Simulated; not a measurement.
# Ga2O: balancing the decomposition

Level of theory: DFT PBE, scalar-relativistic, plane waves, PAW. All cells share a 420 eV cutoff and Γ-centred k meshes spaced at most about 0.3 Å⁻¹ (about 0.25 or finer for metals, 2π included). No spin polarisation.

The zero of energy is the elements' standard structures at the same level (O₂ as a molecule); no fitted shifts are applied.

These are static total energies at zero pressure. Weakly bound directions are ill-defined at this level, which has no dispersion term (Ga2O P-4m2).

A trial structure of Ga2O (reached from: HoSb2 type (C222), changed on relaxing; relaxed: space group P-4m2 (No. 115), a = 2.912 Å, c = 6.273 Å) has a formation energy of -0.704 eV/atom. At its composition the lowest mixture among the elements and 2 reference phases computed alike (others may be missing) consists of these:

| phase | source | ΔE_f (eV/atom) |
| --- | --- | --- |
| Ga (solid) | element | -0.001 |
| Ga2O3 (C2/m) | Materials Project | -1.823 |

The lowest database cell of Ga (-0.001) lies slightly below the reference, hence the non-zero entry.

Q: Write the balanced decomposition and find its energy per atom, per formula unit and per mole of formula units.

A: Balancing Ga and O gives 3 Ga2O → 4 Ga + Ga2O3. The left side holds 9 atoms, and the products take 4/9 (Ga) and 5/9 (Ga2O3) of them. The mixture therefore lies at 4/9 × (-0.001) + 5/9 × (-1.823) = -1.013 eV/atom. The reaction energy is -1.013 − (-0.704) = -0.309 eV/atom. Times 3 atoms that is -0.927 eV per Ga2O, and times 96.485 it is -89 kJ per mole of Ga2O. Decomposition is downhill, so the trial structure is unstable against this mixture.
